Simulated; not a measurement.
An input:

Input:
```yaml
crystal:
  lattice:
    - [1.5068775212, 0.8699961425, 6.0239905516]
    - [-1.5068775212, 0.8699961425, 6.0239905516]
    - [0.0, -1.739992285, 6.0239905516]
  atoms:
    - { symbol: Ir, position: [0.5, 0.5, 0.5] }
    - { symbol: Pd, position: [0.0, 0.0, 0.0] }
    - { symbol: N, position: [0.8910528511, 0.8910528511, 0.8910528511] }
    - { symbol: N, position: [0.1089471489, 0.1089471489, 0.1089471489] }
kpoints:
  mp_grid: { grid: [16, 16, 16] }
basis: { xc_grid: 2 }
hamiltonian:
  xc: pbesol
  pseudopotentials: { paw: { folder: ./paw }, kind: paw }
scf:
  occupations: { method: gaussian, width: 0.05 }
relax:
  f_tol: 0.002
  max_steps: 60
  cell: { stress_tol: 0.03 }
output: { eigenvalues: true }
```

Q: How many symmetry operations and irreducible k-points will the run report?

A: 12 operations, 417 of 4096 k-points.

Q: With a cutoff of 420 eV, how many plane waves at Γ?

A: 915.

It took about 100 core-seconds (a rough figure) on shared server cores.

Space group R-3m. The start of the workflow was typed in or built on a structure type; neither database checked (COD, Materials Project) lists it. Its standing as an ambient phase is unchecked. The PBEsol relaxation kept the symmetry of its start; whether a distortion lowers the energy is not shown. No spin polarisation was allowed. Its formation energy is positive at this level, so the cell may be metastable or incomplete. Scalar-relativistic: spin–orbit coupling is off unless named, which matters more the heavier the elements.

Potentials: the earlier of the program's two PAW sets. The files were generated under PBE; for other functionals the program regenerates the frozen cores, and for LDA and PBEsol the local potential too.

The program is a plane-wave DFT code.
